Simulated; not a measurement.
**Hypothetical CeO2 (CdI2 type), energy over volume and axial ratio**

hypothetical CeO₂ (CdI2 type)

```
CeO2
1.0
    3.60166     0.00000     0.00000
   -1.80083     3.11913     0.00000
    0.00000     0.00000     4.52302
Ce O
1 2
Direct
  0.00000   0.00000   0.00000
  0.33333   0.66667   0.20033
  0.66667   0.33333   0.79967
```

The relaxed cell is deformed in two ways at once: its volume V is scaled, and at that volume it is stretched along z (the c axis of the conventional cell) so that c/a changes. Fractional atomic positions are held.

The numbers are results of PBE-D3(BJ) (plane waves to 420 eV, PAW, scalar-relativistic), not measurements. k mesh 11×11×7 (Γ-centred), Fermi-Dirac smearing 0.05 eV. The energy includes the smearing's −TS. Compression counts positive. As the atoms are clamped, bonds stretch with the cell, which overstates energies and stresses. CeO2 is run without spin polarisation. CeO2 was placed on the CdI2 prototype; in this space group it isn't among the measured cells at hand, so it is a hypothetical phase, unless it forms under other conditions; the measured ambient cells at hand have space group No. 225. CeO2 was relaxed with its symmetry unable to fall. The PAW data are the program's earlier set. The filling of the f shell was not checked against other fillings, so treat energies with care. ΔE is measured from the relaxed starting cell.

ΔE (eV/atom), with V/V₀ across and (c/a)/(c/a)₀ down:

```
(c/a)/(c/a)₀ \ V/V₀   0.920   0.947   0.973   1.000   1.027   1.053   1.080
-------------------  ------  ------  ------  ------  ------  ------  ------
0.920                0.0252  0.0164  0.0191  0.0318  0.0529  0.0814  0.1161
0.947                0.0270  0.0110  0.0071  0.0138  0.0296  0.0531  0.0834
0.973                0.0363  0.0131  0.0027  0.0034  0.0137  0.0323  0.0580
1.000                0.0528  0.0223  0.0053  0.0000  0.0048  0.0184  0.0396
1.027                0.0760  0.0382  0.0146  0.0032  0.0026  0.0112  0.0277
1.053                0.1054  0.0603  0.0301  0.0127  0.0065  0.0101  0.0221
1.080                0.1405  0.0882  0.0515  0.0281  0.0164  0.0149  0.0223
```

P (GPa), with V/V₀ across and (c/a)/(c/a)₀ down:

```tsv
(c/a)/(c/a)₀ \ V/V₀	0.920	0.947	0.973	1.000	1.027	1.053	1.080
0.920	5.4	1.0	-2.8	-6.1	-8.9	-11.3	-13.3
0.947	8.1	3.4	-0.6	-4.1	-7.0	-9.6	-11.8
0.973	10.8	5.9	1.6	-2.0	-5.2	-7.9	-10.3
1.000	13.5	8.3	3.9	0.0	-3.3	-6.2	-8.7
1.027	16.2	10.8	6.1	2.0	-1.5	-4.5	-7.2
1.053	18.9	13.2	8.3	4.1	0.4	-2.8	-5.6
1.080	21.5	15.7	10.6	6.1	2.3	-1.1	-4.1
```

What the scan shows:

| Property | Value |
|---|---|
| Modulus against c/a change at fixed volume, (3/4V)·∂²E/∂(ln c/a)² (fit, atoms clamped) | 66 GPa, an upper bound as the atoms could relax |
| Lowest place on the grid | V/V₀ = 1.000, (c/a)/(c/a)₀ = 1.000 (0.0 meV/atom) |
| Highest place on the grid | V/V₀ = 0.920, (c/a)/(c/a)₀ = 1.080 (140.5 meV/atom) |

(A scan under strain: stresses follow from slopes of the energy per volume, elastic moduli from its curvatures.)
